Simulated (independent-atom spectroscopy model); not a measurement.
## X-ray reflectivity of CuO / InSb / Si

Model calculation of the specular X-ray reflectivity by Parratt recursion with Névot-Croce roughness and Henke factors; no beam divergence or background; θ is the grazing angle of incidence, not 2θ. Photon energy 8047.8 eV; layers from the top.

| layer | density (g/cm³) | thickness (nm) | roughness of its top (nm) |
| --- | --- | --- | --- |
| CuO | 5.48 | 40.6 | 0.53 |
| InSb | 4.95 | 7.99 | 0.89 |
| Si | 2.33 | substrate | 0.11 |

| θ (°) | log₁₀ R |
| --- | --- |
| 0.07 | 0.00 |
| 0.09 | 0.00 |
| 0.11 | -0.01 |
| 0.13 | -0.01 |
| 0.15 | -0.01 |
| 0.17 | -0.01 |
| 0.19 | -0.01 |
| 0.21 | -0.01 |
| 0.23 | -0.02 |
| 0.25 | -0.02 |
| 0.27 | -0.03 |
| 0.29 | -0.04 |
| 0.31 | -0.07 |
| 0.33 | -0.62 |
| 0.35 | -0.56 |
| 0.37 | -1.25 |
| 0.39 | -1.03 |
| 0.41 | -1.29 |
| 0.43 | -1.53 |
| 0.45 | -1.44 |
| 0.47 | -1.75 |
| 0.49 | -1.86 |
| 0.51 | -1.67 |
| 0.53 | -1.88 |
| 0.55 | -2.42 |
| 0.57 | -2.06 |
| 0.59 | -1.89 |
| 0.61 | -2.20 |
| 0.63 | -2.91 |
| 0.65 | -2.34 |
| 0.67 | -2.13 |
| 0.69 | -2.39 |
| 0.71 | -3.16 |
| 0.73 | -2.72 |
| 0.75 | -2.41 |
| 0.77 | -2.56 |
| 0.79 | -3.17 |
| 0.81 | -3.10 |
| 0.83 | -2.72 |
| 0.85 | -2.78 |

The reflectivity stays below one half from 0.33° on. Away from its ends the grid shows 8 minima deeper than 0.02 in log₁₀ R, and log₁₀ R is -2.8 at 0.85°.
